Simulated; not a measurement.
GdNbO₄ and its competing phases

The calculation used DFT PBE, scalar-relativistic, plane waves, PAW. All cells share a 420 eV cutoff and Γ-centred k meshes spaced at most about 0.3 Å⁻¹ (about 0.25 or finer for metals, 2π included). Spin is collinear.

The zero of energy is the elements' standard structures at the same level (O₂ as a molecule); no fitted shifts are applied.

Temperature and zero-point effects are left out. In such compounds of Gd a zero gap at this level may well be an artefact, since no Hubbard U is applied. Another magnetic order may lie lower.

The competitors are the elements and 12 reference phases of this chemical system (from databases or known types, among them Gd2O3, GdNbO4, GdO, Nb12O29, Nb2O3, Nb2O5, Nb2O7, Nb3O), relaxed at the same level; other known phases may be missing.

The candidate was reached from: LaAlCu4 type (Cmmm).

```
CELL_PARAMETERS angstrom
2.85306 -3.06503 0.00000
2.85306 3.06503 0.00000
0.00000 0.00000 4.02504
ATOMIC_POSITIONS crystal
Gd 0.50000 0.50000 0.00000
Nb 0.00000 0.00000 0.50000
O 0.16213 0.83787 0.00000
O 0.83787 0.16213 0.00000
O 0.00000 0.50000 0.50000
O 0.50000 0.00000 0.50000
```

Q: Is it stable, and against what?

A: Not the lowest form: another structure of the same formula lies lower. Its formation energy is -2.207 eV/atom. The lowest competing phase at this composition is this:

```
 phase    space group             source  share of atoms  ΔE_f (eV/atom)
GdNbO4  C2/c (No. 15)  Materials Project          1.0000          -3.133
```

The candidate lies 0.93 eV/atom above this phase. The candidate matches no cell in the subsets of the Crystallography Open Database and the Materials Project at hand. The margin is far too high for a likely synthesis. It carries parallel moments up to 6.5 μB.
